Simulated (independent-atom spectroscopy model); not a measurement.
X-ray fluorescence of Ba₂Sr₃CaMg₂Si₄O₁₆

Material: Ba₂Sr₃CaMg₂Si₄O₁₆, density 4.403 g/cm³ (from a DFT-relaxed cell). Calculated with the Sherman equation for a thick sample under monochromatic light: primary fluorescence only, ideal detector. Only a fixed set of main lines is modelled (Kα, Kβ; from Sc Lℓ, Lη, Lα, Lβ1-4,6,15, Lγ1-3; from Gd Mα and Mβ, which are rough), and Siegbahn partners within 80 eV are merged at their weighted mean. Lines under 1 keV or 0.3 % are left out.

Input settings:

```yaml
task: "xrf"
elements: ["Ba", "Sr", "Ca", "Mg", "Si", "O"]
counts: [2, 3, 1, 2, 4, 16]
density: 4.403   # g/cm^3
photon_energy: 59.54   # keV
incidence_angle: 90   # deg
take_off_angle: 30   # deg
```

Conditions: 59.54 keV photons, incidence 90°, take-off 30° from the surface.

```csv
energy (keV),assignment,relative intensity,depth (μm)
4.465,"Ba Lα1,2",0.31,3.4
14.142,"Sr Kα1,2",12.6,35
15.832,"Sr Kβ1,3",2.7,47
16.085,Sr Kβ2,0.36,49
31.817,Ba Kα2,52.8,120
32.194,Ba Kα1,100.0,130
36.353,"Ba Kβ1,3",38.0,160
37.257,Ba Kβ2,8.5,170
```

The depth is the 1/e sampling depth of each line in this geometry.

No peak is listed for Ca, Mg, Si, O: its lines are not excited, lie outside the range or fall under the cut.
